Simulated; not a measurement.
## Calculated with an electronic-structure code: TaSnI3, settings compared

input.yaml:

```yaml
crystal:
  lattice:
    - [5.463458, 0.0, 0.0]
    - [0.0, 5.463458, 0.0]
    - [0.0, 0.0, 5.463458]
  atoms:
    - { symbol: Sn, position: [0.0, 0.0, 0.0] }
    - { symbol: Ta, position: [0.5, 0.5, 0.5] }
    - { symbol: I, position: [0.0, 0.5, 0.5] }
    - { symbol: I, position: [0.5, 0.0, 0.5] }
    - { symbol: I, position: [0.5, 0.5, 0.0] }
  symmetry: { tolerance: 0.0003 }
kpoints:
  mp_grid: { grid: [4, 4, 4], shift: [0, 0, 0] }
magnetization:
  spin_polarized: false
scf:
  occupations: { method: fermi_dirac }
hamiltonian:
  pseudopotentials: { kind: paw }
  xc: pbe
basis:
  ecutwfc: 420
output:
  forces: true
  stress: true
  eigenvalues: true
  write_density: true
  write_potential: true
  elf: true
  volumetric_format: npy
```

Run with:

```bash
dft run input.yaml --threads 1 --pin off --max-ram 2560MiB --backend cpu --events-out ev --progress --plain --runs-dir out
```

Origin of the cell: a known structure type with other elements, at an estimated volume, so it need not be a known compound.

The smearing width isn't typed, so it takes its default of 0.1 eV.

Output of this run (shortened):

```
SCF iter   1: F=—  HF=-38492.854403 eV  Δρ=8.09e-3  dr2=3.83e-1
SCF iter   2: F=—  HF=-38492.829137 eV  Δρ=3.74e-3  dr2=8.55e-2
SCF iter   3: F=—  HF=-38492.823613 eV  Δρ=6.52e-4  dr2=1.37e-3
SCF iter   4: F=—  HF=-38492.823397 eV  Δρ=2.52e-4  dr2=9.90e-5
SCF iter   5: F=—  HF=-38492.823445 eV  Δρ=1.17e-4  dr2=3.37e-5
SCF iter   6: F=—  HF=-38492.823441 eV  Δρ=3.40e-5  dr2=3.87e-6
SCF iter   7: F=—  HF=-38492.823441 eV  Δρ=1.64e-5  dr2=1.45e-6
SCF iter   8: F=-38492.823441 eV  HF=-38492.823441 eV  Δρ=4.48e-6  dr2=4.79e-8
SCF 1 converged in 8 iterations: F = -38492.823441 eV  dr2 = 4.79e-8
SCF converged after 8 iterations
Free energy (F): -38492.823441 eV
Harris-Foulkes:  -38492.823441 eV  (|F-HF|=2.54e-8)
Internal energy: -38492.550186 eV  (E = F + TS)
E sigma→0 (E₀):  -38492.686813 eV
Entropy (-TS):   -0.273255 eV (-54.651 meV/atom)
Fermi energy:    9.801438 eV
--- Per-component energies (eV) ---
  E_band       = -1383.781109
  E_kinetic    = 1120.904768
  E_local      = -7732.099211  (includes V_loc(G=0)·N_el)
  E_nonlocal   = -288.945632
  E_hartree    = 3957.728001
  E_xc         = -983.768027
  E_vxc        = -683.858611  (∫ρ·V_xc dr)
  E_paw        = -26980.247992  (= ΣΔE_a)
  E_vpaw       = -1715.224628  (= ΣTr[D̂ρ^β])
  E_aug_tail   = 0.000108  (compensation charges beyond the density's cutoff)
  E_ewald      = -7586.122202
  E_smearing   = -0.273255  (= −TS)
  Σ components = -38492.823441   (vs F -38492.823441, Δ=0.00e0)
--- Forces (eV/Å), atoms counted from 1 ---
  atom   1  Sn    -0.000000     0.000000    -0.000000
  atom   2  Ta     0.000000    -0.000000    -0.000000
  atom   3  I      0.000000    -0.000000    -0.000000
  atom   4  I      0.000000    -0.000000    -0.000000
  atom   5  I      0.000000     0.000000    -0.000000
  max |Σ_I F_I| component: 0.0 eV/Å
--- Stress (GPa, compression-positive) ---
        2.419065      -0.000000       0.000000
        0.000000       2.419065       0.000000
        0.000000       0.000000       2.419065
  P = ⅓ Tr σ = 2.4191 GPa (24.191 kbar)
```

The same input was run again with these changes:

1. `magnetization` { spin_polarized: false } → { spin_polarized: true } (starts: random); typed moments: Sn1 4, Ta2 4, I3 1, I4 4, I5 -4
2. `hamiltonian.hubbard` default → { sites: [{ species: Ta, l: d, u_eff: 3.0 }], double_counting: amf }
3. `magnetization` { spin_polarized: false } → { spin_polarized: true, spin_orbit: true }; `hamiltonian.pseudopotentials` { kind: paw } → { kind: nc }; `scf.max_iter` default → 100; typed moments: none

```csv
run,end,SCF iterations,P (GPa),max force component (eV/Å),gap on mesh (eV),moment (μB),ΔE(σ→0) (meV/atom)
base,converged,8,2.42,0.000,none,–,0
1,converged,13,3.40,0.000,none,2.80,-26.77
2,converged,13,2.71,0.000,none,–,–
3,input refused,0,–,–,–,–,–
```

Energies are compared only where functional, datasets, charge and starting cell are the same.

Caveats of the base run: no moments, though an odd count or open d shells may carry them; no spin-orbit coupling, though heavy elements are present.

Run 1: one start, so the magnetic state may not be the lowest; typed moments were cut to what the open shells hold.

The base run took 8.8 s on 1 thread of Intel(R) Xeon(R) Platinum 8488C (Sapphire Rapids) (shared host), peak memory 0.49 GiB, from the program's own first density.
